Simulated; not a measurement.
Li$_{6}$SI$_{2}$O in space group Fm-3m (No. 225; Li on 24e, I on 8c, S on 4a, O on 4b) at seven volumes, r²SCAN (plane waves, PAW), atoms relaxed at each in a fixed cubic cell. One row is withheld.

```tsv
V (Å³/atom)	P (GPa)	gap on the k-mesh (eV)
15.633	4.24	4.24
16.148	2.61	4.23
16.664	1.21	4.22
17.179	0.00	4.21
17.694	?	?
18.210	-1.92	4.18
18.725	-2.67	4.13
```

### Question
Fit the shown pressures and predict the withheld one.

### Answer
P = (3/2)B₀(x^(7/2) − x^(5/2))[1 + (3/4)(B′ − 4)(x − 1)] with x = (V₀/V)^(2/3). Least squares on the six rows gives V₀ = 17.181 Å³/atom, B₀ = 37.0 GPa, B′ = 4.08. At V = 17.694, x = 0.9806 and P = -1.03 GPa. The run itself gave -1.03 GPa.

### Question
Do the same for the gap.

### Answer
A parabola in y = ln(V/V₀) gives E_g = 4.21 + (-0.6)y + (-3)y² eV; at y = 0.0294 that is 4.19 eV. The run gave 4.20 eV.

The start of the workflow was typed in or built on a structure type; neither database checked (COD, Materials Project) lists it. Whether it is the stable phase at ambient conditions was not checked. The cell was relaxed with r²SCAN under the symmetry of its start; whether a distortion lowers the energy is not shown. The volume moved by 21 % from the start of the relaxation. Spin–orbit coupling is left out wherever it is not named.

Potentials: the later of the program's two PAW sets.
